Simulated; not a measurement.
Al:
```yaml
crystal:
  lattice:
    - [0.00000, 2.00699, 2.00699]
    - [2.00699, 0.00000, 2.00699]
    - [2.00699, 2.00699, 0.00000]
  atoms:
    - { symbol: Al, position: [0.00000, 0.00000, 0.00000] }
```

Relaxed with PBEsol. Special points in fractions of this cell's reciprocal vectors: Γ (0.000, 0.000, 0.000); X (0.500, 0.000, 0.500); U (0.625, 0.250, 0.625); K (0.375, 0.375, 0.750); L (0.500, 0.500, 0.500); W (0.500, 0.250, 0.750).

Task: List the band energies nearest the Fermi level at these points for PBEsol (plane waves, PAW).

Result: In eV from the Fermi level; about four levels below and three above (degenerate sets whole), none deeper than 8.9 eV; … stands for higher levels left out; points with the same levels are listed once.

```
k              below   above
-  -----------------  ------
Γ                  –       …
X        -2.97 -1.62  5.23 …
U  -1.92 -1.40 -0.37       …
L        -4.67 -4.41       …
W        -0.87 -0.87  0.11 …
```

Space group Fm-3m (fcc (Cu type)). The PBEsol relaxation kept the symmetry of its start.

Potentials: the earlier of the program's two PAW sets. The files were generated under PBE; for other functionals the program regenerates the frozen cores, and for LDA and PBEsol the local potential too.
